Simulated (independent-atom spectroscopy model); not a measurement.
## Cr₂CdSe₄: microprobe k-ratios

Material: Cr₂CdSe₄, density 5.722 g/cm³ (from a cell in the Crystallography Open Database). k-ratios are calculated against notional pure-element standards by Monte Carlo with 8000 tracks; absorption is included, secondary fluorescence is not, and H to Be give no line.

Beam 15 keV at normal incidence, take-off angle 52.5°.

```
 line  mass share (%)  k-ratio  k / mass fraction  escaping fraction  mean depth (nm)
Cr Kα            19.5    0.207               1.06               0.95              250
Cd Lα            21.1    0.190               0.90               0.86              280
Se Lα            59.3    0.488               0.82               0.66              320
```

Run: 2.0 s of CPU time on 1 thread of Intel(R) Xeon(R) Processor @ 2.60GHz (shared host), peak memory 0.87 GiB. The time includes the standards where they had not yet been cached.
